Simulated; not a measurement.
Values for one crystal, relaxed and computed with r²SCAN in a plane-wave PAW code; other levels are named.

| Quantity | Value |
|---|---|
| Volume per atom | 21.60 Å³ |
| Electronic character | metallic (no gap) |
| Formation energy from the elements (no fitted shifts) | -0.79 eV/atom |
| Density of states at the Fermi level | 1.4 states/eV per atom (mean over ±0.08 eV) |

### Question
Which compound is it?
A) CeRh, Cmcm (Ce on 4c, Rh on 4c)
B) TiGaPd, P6_3/mmc (Ti on 2a, Ga on 2d, Pd on 2c)
C) BaAu2, P6/mmm (Ba on 1a, Au on 2d)
D) ZnCu, CsCl type

### Answer
A, CeRh, Cmcm (Ce on 4c, Rh on 4c)

The first step of the workflow began from a Materials Project structure, measured or hypothetical; the Crystallography Open Database copy checked does not list it. Whether it is the stable phase at ambient conditions was not checked. The cell was relaxed with r²SCAN under the symmetry of its start; its stability against distortions is not shown here. The workflow began spin-polarised and lost its moments. The 4f shell is in the valence. No Hubbard U is applied. The references are the lowest solids computed at this level, not always the standard phases. Scalar-relativistic: spin–orbit coupling is off unless named, which matters more the heavier the elements.

Potentials: the later of the program's two PAW sets.
